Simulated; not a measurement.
**Is this CdSe2 stable against decomposition?**

Theory: DFT PBE, scalar-relativistic, plane waves, PAW. All cells share a 420 eV cutoff and Γ-centred k meshes spaced at most about 0.3 Å⁻¹ (about 0.25 or finer for metals, 2π included). No spin polarisation.

The zero of energy is the elements' standard structures at the same level; no fitted shifts are applied.

All energies are static (0 K, no zero-point motion). No dispersion correction is applied, so the spacing and binding between layers, chains or molecules are poorly described (CdSe2 I4/mmm). The reference form of Se is held partly by dispersion forces, which this level lacks.

The competitors are the elements and 2 reference phases of this chemical system (from databases or known types: CdSe, CdSe2), relaxed at the same level; other known phases may be missing.

The candidate was reached from: random cell.

```
Cd Se
1.0
    -1.92629    1.92629    4.94695
     1.92629   -1.92629    4.94695
     1.92629    1.92629   -4.94695
Cd Se
1 2
Direct
  0.00000 0.00000 0.00000
  0.62692 0.62692 0.00000
  0.37308 0.37308 0.00000
```

The lowest competing mixture at this composition:

```
phase      space group             source  share of atoms  ΔE_f (eV/atom)
   Se                -            element          0.3333           0.000
 CdSe  F-43m (No. 216)  Materials Project          0.6667          -0.633
```

**Question.** What are the hull's energy here, the candidate's formation energy and its margin?

**Answer.** The hull lies at -0.422 eV/atom, the weighted sum of the last column. The candidate has 0.044 eV/atom, which is 0.47 eV/atom above it. The candidate matches no cell in the subsets of the Crystallography Open Database and the Materials Project at hand. The margin is far too high for a likely synthesis. It holds Se–Se pairs (shortest 2.51 Å).
